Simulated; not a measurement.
A run. Input:

Input:
```yaml
crystal:
  lattice:
    - [0.0, 3.4553207625, 3.4553207625]
    - [3.4553207625, 0.0, 3.4553207625]
    - [3.4553207625, 3.4553207625, 0.0]
  atoms:
    - { symbol: Sr, position: [0.0, 0.0, 0.0] }
    - { symbol: Cl, position: [0.25, 0.25, 0.25] }
    - { symbol: Cl, position: [0.75, 0.75, 0.75] }
kpoints:
  mp_grid: { grid: [7, 7, 7] }
basis: { xc_grid: 2 }
hamiltonian:
  xc: pbesol
  pseudopotentials: { kind: paw }
scf:
  occupations: { method: gaussian, width: 0.01 }
relax:
  f_tol: 0.002
  max_steps: 60
  cell: { stress_tol: 0.008 }
output: { eigenvalues: true }
```

Output (shortened):

```
Pseudopotential: Sr, paw, valence charge 10
Pseudopotential: Cl, paw, valence charge 7
Functional definition: PBEsol
Crystal: 3 atoms, lattice volume = 82.508 Å³
Basis set: ecut = 420 eV, 1639 PW (Γ), exchange–correlation on 72×72×72 points (8 copies of the dense FFT grid, shifted against one another)
Bands: 16, of which v1, the nominal top of the filled ones, is band 12 counted from 1 (11 counted from 0)
Symmetry: 48 space group operations
Space group: Fm-3m (ITA 225), of the structure as read, at distance tolerance 4.4e-5 Å
k-points: 20 of 343
SCF iter   1: F=—  HF=-5621.371320 eV  |F-HF|=—  |Δ(HF+E_count)|=         —  Δρ=3.95e-3  dr2=1.88e-2  ethr=1.77e-3  ⟨swp⟩=9.6  Hψ=2357  notcnv=0
preconditioner: auto → none
SCF iter   2: F=—  HF=-5621.367353 eV  |F-HF|=—  |Δ(HF+E_count)|=   3.97e-3  Δρ=1.16e-3  dr2=6.03e-4  ethr=7.83e-5  ⟨swp⟩=3.0  Hψ=768  notcnv=0
SCF iter   3: F=—  HF=-5621.367447 eV  |F-HF|=—  |Δ(HF+E_count)|=   9.39e-5  Δρ=5.11e-4  dr2=1.20e-4  ethr=2.51e-6  ⟨swp⟩=3.0  Hψ=631  notcnv=0
SCF iter   4: F=—  HF=-5621.367512 eV  |F-HF|=—  |Δ(HF+E_count)|=   6.54e-5  Δρ=1.79e-4  dr2=1.57e-5  ethr=4.98e-7  ⟨swp⟩=2.0  Hψ=483  notcnv=0
SCF iter   5: F=—  HF=-5621.367531 eV  |F-HF|=—  |Δ(HF+E_count)|=   1.91e-5  Δρ=3.25e-5  dr2=5.44e-7  ethr=6.56e-8  ⟨swp⟩=2.1  Hψ=495  notcnv=0
SCF iter   6: F=-5621.367532 eV  HF=-5621.367532 eV  |F-HF|=1.45e-9  |Δ(HF+E_count)|=   7.03e-7  Δρ=3.65e-6  dr2=1.13e-8  ethr=4.17e-10  ⟨swp⟩=8.0  Hψ=1784  notcnv=0
SCF 1 converged in 6 iterations: F = -5621.367532 eV  dr2 = 1.13e-8
relax step   1: F+E_penalty+E_count = -5621.36753181 eV  Δ(F+E_penalty+E_count) = +0.000e0 eV  max|allowed force component| = 1.156e-18 eV/Å  Δτ_max = 0.0000 Å  P = -0.044 GPa  Ω = 82.508 Å³  (6 SCF iters, dr2 threshold 1.00e-7 eV, accepted)
Crystal: 3 atoms, lattice volume = 82.411 Å³
iter 1 solved again at ethr=2.10e-8 eV; its pass at ethr=3.10e-3 eV (dr2=5.03e-6 eV) is discarded
SCF iter   1: F=—  HF=-5621.367538 eV  |F-HF|=—  |Δ(HF+E_count)|=         —  Δρ=4.45e-5  dr2=4.70e-6  ethr=2.10e-8  ⟨swp⟩=2.0  Hψ=2082  notcnv=0
preconditioner: auto → none
SCF iter   2: F=—  HF=-5621.367546 eV  |F-HF|=—  |Δ(HF+E_count)|=   7.57e-6  Δρ=2.21e-5  dr2=5.16e-7  ethr=1.96e-8  ⟨swp⟩=2.1  Hψ=535  notcnv=0
SCF iter   3: F=—  HF=-5621.367546 eV  |F-HF|=—  |Δ(HF+E_count)|=   6.20e-8  Δρ=7.13e-6  dr2=5.50e-8  ethr=2.15e-9  ⟨swp⟩=2.0  Hψ=439  notcnv=0
SCF iter   4: F=-5621.367546 eV  HF=-5621.367546 eV  |F-HF|=1.70e-9  |Δ(HF+E_count)|=   1.29e-8  Δρ=1.56e-6  dr2=1.87e-9  ethr=2.02e-11  ⟨swp⟩=3.9  Hψ=1568  notcnv=0
SCF 2 converged in 4 iterations: F = -5621.367546 eV  dr2 = 1.87e-9
relax step   2: F+E_penalty+E_count = -5621.36754596 eV  Δ(F+E_penalty+E_count) = -1.415e-5 eV  max|allowed force component| = 1.108e-17 eV/Å  Δτ_max = 0.0000 Å  P = +0.000 GPa  Ω = 82.411 Å³  energy of the carried Pulay correction = +1.007e-6 eV  (4 SCF …
Crystal: 3 atoms, lattice volume = 82.411 Å³
iter 1 solved again at ethr=6.06e-8 eV; its pass at ethr=3.10e-3 eV (dr2=1.45e-5 eV) is discarded
SCF iter   1: F=—  HF=-5621.367541 eV  |F-HF|=—  |Δ(HF+E_count)|=         —  Δρ=1.84e-6  dr2=1.70e-9  ethr=6.06e-8  ⟨swp⟩=4.6  Hψ=3653  notcnv=0
preconditioner: auto → none
SCF iter   2: F=—  HF=-5621.367545 eV  |F-HF|=—  |Δ(HF+E_count)|=   4.30e-6  Δρ=7.67e-7  dr2=4.58e-10  ethr=7.10e-12  ⟨swp⟩=3.6  Hψ=782  notcnv=0
SCF iter   3: F=—  HF=-5621.367545 eV  |F-HF|=—  |Δ(HF+E_count)|=  7.95e-10  Δρ=2.76e-7  dr2=7.01e-11  ethr=1.91e-12  ⟨swp⟩=2.0  Hψ=479  notcnv=0
SCF iter   4: F=—  HF=-5621.367545 eV  |F-HF|=—  |Δ(HF+E_count)|=  8.19e-12  Δρ=8.85e-8  dr2=4.64e-12  ethr=2.92e-13 (applied; sched 1.00e-12)  ⟨swp⟩=2.0  Hψ=472  notcnv=0
SCF iter   5: F=-5621.367545 eV  HF=-5621.367545 eV  |F-HF|=9.09e-13  |Δ(HF+E_count)|=  4.55e-12  Δρ=3.82e-8  dr2=5.33e-13  ethr=1.00e-12  ⟨swp⟩=6.0  Hψ=1463  notcnv=0
SCF 3 converged in 5 iterations: F = -5621.367545 eV  dr2 = 5.33e-13
relax step   3: F+E_penalty+E_count = -5621.36754483 eV  Δ(F+E_penalty+E_count) = +1.132e-6 eV  max|allowed force component| = 8.384e-18 eV/Å  Δτ_max = 0.0000 Å  P = +0.000 GPa  Ω = 82.411 Å³  stress off target by 3.83e-4 GPa  SCF on the basis re-selected at …
basis re-selected at this cell: Δ(F+E_penalty+E_count) = +1.132e-6 eV, ΔP =  0.000 GPa vs the last step
the relaxation is at rest under the 48 symmetry operations that the run kept from its start: a minimum is not shown …
SCF converged after 5 iterations
Stability not checked: this state was not tested for a lower state beside it, because too few of the mixer's solves of this state at the end of the SCF gave a …
Free energy (F): -5621.367545 eV
Harris-Foulkes:  -5621.367545 eV  (|F-HF|=9.09e-13)
Internal energy: -5621.367545 eV  (E = F + TS)
E sigma→0 (E₀):  -5621.367545 eV
Fermi energy:    5.920102 eV
--- Per-component energies (eV) ---
  E_band       = -141.909008
  E_kinetic    = 567.953675
  E_local      = -1163.813902  (includes V_loc(G=0)·N_el)
  E_nonlocal   = 261.156088
  E_hartree    = 317.453867
  E_xc         = -384.701621
  E_vxc        = -405.711835  (∫ρ·V_xc dr)
  E_paw        = -3928.212798  (= ΣΔE_a)
  E_vpaw       = -36.400968  (= ΣTr[D̂ρ^β])
  E_aug_tail   = 0.000188  (compensation charges beyond the density's cutoff)
  E_ewald      = -1291.494253
  E_core_change = 0.291212  (= ΣΔE_core)
  E_smearing   =  0.000000  (= −TS)
  E_closure    =  0.000000  (closes the sum)
  Σ components = -5621.367545   (vs F -5621.367545, Δ=0.00e0)
  [band-id]    e_kinetic+e_local+e_nonlocal+2·e_hartree+e_vxc+e_vpaw+e_augmentation_tail = -141.909020   (vs E_band -141.909008, Δ=-1.15e-5)
--- Forces (eV/Å), atoms counted from 1 ---
  atom   1  Sr     0.00000000     0.00000000     0.00000000
  atom   2  Cl     0.00000000     0.00000000     0.00000000
  atom   3  Cl     0.00000000     0.00000000     0.00000000
  max |Σ_I F_I| component: 1.16e-18 eV/Å
--- Stress (GPa, compression-positive) ---
        0.000383       0.000000       0.000000
        0.000000       0.000383       0.000000
        0.000000       0.000000       0.000383
  P = ⅓ Tr σ = 0.0004 GPa (0.004 kbar)
--- Band table (eV; the first three rows and the last of 20) ---
  k-point 0: bands = ["-29.3399", "-11.3723", "-11.3723", "-11.3723", "-10.0725", "-9.1443", "1.0463", "1.0463", "1.0463", "2.9602", "2.9602", "2.9602", "8.5651", "9.2716", "9.2716", "12.1662"]
  k-point 1: bands = ["-29.3391", "-11.4660", "-11.3755", "-11.3755", "-9.9276", "-9.1917", "1.1264", "1.1264", "1.1991", "2.7041", "2.8391", "2.8391", "9.0334", "9.4481", "9.4481", "11.3651"]
  k-point 2: bands = ["-29.3374", "-11.6255", "-11.3827", "-11.3827", "-9.6941", "-9.2490", "1.3380", "1.3380", "1.5315", "2.2109", "2.5535", "2.5535", "9.7760", "9.7760", "9.8771", "11.0964"]
  k-point 19: bands = ["-29.3346", "-11.6610", "-11.5929", "-11.4093", "-9.3506", "-9.2780", "0.7024", "1.0426", "1.8399", "2.1955", "2.9060", "3.1586", "9.3558", "10.3377", "10.4750", "10.6883"]
--- Relaxed structure (2 steps of the walk, 2 accepted, 1 SCFs on fresh bases) ---
  F+E_penalty+E_count = -5621.36754483 eV   max|allowed force component| = 8.384e-18 eV/Å   (the final SCF, on the basis selected at the relaxed cell)
  cell:  # Å, volume = 82.4115 Å³
    - [0.0, 3.453975168293936, 3.453975168293936]
    - [3.453975168293936, 0.0, 3.453975168293936]
    - [3.453975168293936, 3.453975168293936, 0.0]
  atoms:
    - { symbol: Sr, position: [0.0, 0.0, 0.0] }
    - { symbol: Cl, position: [0.25, 0.25, 0.25] }
    - { symbol: Cl, position: [0.7500000000000001, 0.7500000000000001, 0.7500000000000001] }
```

Cost: very roughly 6 core-seconds on shared cores.

The PBEsol relaxation kept the symmetry of its start. Scalar-relativistic: spin–orbit coupling is off unless named, which matters more the heavier the elements.

Potentials: the later of the program's two PAW sets.

The program is a plane-wave DFT code.
